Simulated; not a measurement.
Cells of CoP relaxed with PBEsol (plane waves to 420 eV, PAW, scalar-relativistic), each with a space-group label. One label is wrong.

**A**, labelled Pm-3m (No. 221)
```yaml
crystal:
  lattice:
    - [4.99965, 0.00000, 0.00000]
    - [0.00000, 3.23511, 0.00000]
    - [0.00000, 0.00000, 5.46851]
  atoms:
    - { symbol: Co, position: [0.50171, 0.25000, 0.69555] }
    - { symbol: Co, position: [0.49829, 0.75000, 0.30445] }
    - { symbol: Co, position: [0.99829, 0.75000, 0.19555] }
    - { symbol: Co, position: [0.00171, 0.25000, 0.80445] }
    - { symbol: P, position: [0.69009, 0.25000, 0.08280] }
    - { symbol: P, position: [0.30991, 0.75000, 0.91720] }
    - { symbol: P, position: [0.80991, 0.75000, 0.58280] }
    - { symbol: P, position: [0.19009, 0.25000, 0.41720] }
```

**B**, labelled R-3m (No. 166)
```yaml
crystal:
  lattice:
    - [2.47006, 1.42609, 3.34031]
    - [-2.47006, 1.42609, 3.34031]
    - [0.00000, -2.85218, 3.34031]
  atoms:
    - { symbol: P, position: [0.15005, 0.15005, 0.15005] }
    - { symbol: P, position: [0.84995, 0.84995, 0.84995] }
    - { symbol: Co, position: [0.00000, 0.50000, 0.50000] }
    - { symbol: Co, position: [0.50000, 0.50000, 0.00000] }
    - { symbol: P, position: [0.50000, 0.50000, 0.50000] }
    - { symbol: Co, position: [0.50000, 0.00000, 0.50000] }
```

**C**, labelled Imm2 (No. 44)
```
CELL_PARAMETERS angstrom
     -2.37325     2.50746     2.93096
      2.37325    -2.50746     2.93096
      2.37325     2.50746    -2.93096
ATOMIC_POSITIONS crystal
  Co 0.77417 0.27417 0.50000
  P  0.55724 0.55724 0.00000
  Co 0.10449 0.85604 0.24845
  Co 0.60759 0.85604 0.75155
  P  0.10325 0.35817 0.25491
  P  0.10325 0.84834 0.74509
```

**D**, labelled P2₁3 (No. 198)
```
CELL_PARAMETERS angstrom
      4.44745     0.00000     0.00000
      0.00000     4.44745     0.00000
      0.00000     0.00000     4.44745
ATOMIC_POSITIONS crystal
  Co 0.18631 0.18631 0.18631
  Co 0.68631 0.31369 0.81369
  Co 0.81369 0.68631 0.31369
  Co 0.31369 0.81369 0.68631
  P  0.81900 0.81900 0.81900
  P  0.31900 0.68100 0.18100
  P  0.18100 0.31900 0.68100
  P  0.68100 0.18100 0.31900
```

**Question.** Which label is wrong, and what should it be (tolerance 0.01 Å)?

**Answer.** A: its symmetry is Pnma (No. 62), oP8; a = 5.000 Å, b = 3.235 Å, c = 5.469 Å, α = β = γ = 90.00°.

Each run could gain symmetry but not lose that of its start, so entries can be saddle points. From databases, or of a type measured for this composition: Pnma, oP8; the others are generated cells (placed on structure types, drawn at random, substituted or restacked) that were not matched to a known phase here.

No spin polarisation in the result. A magnetic state may lie lower.
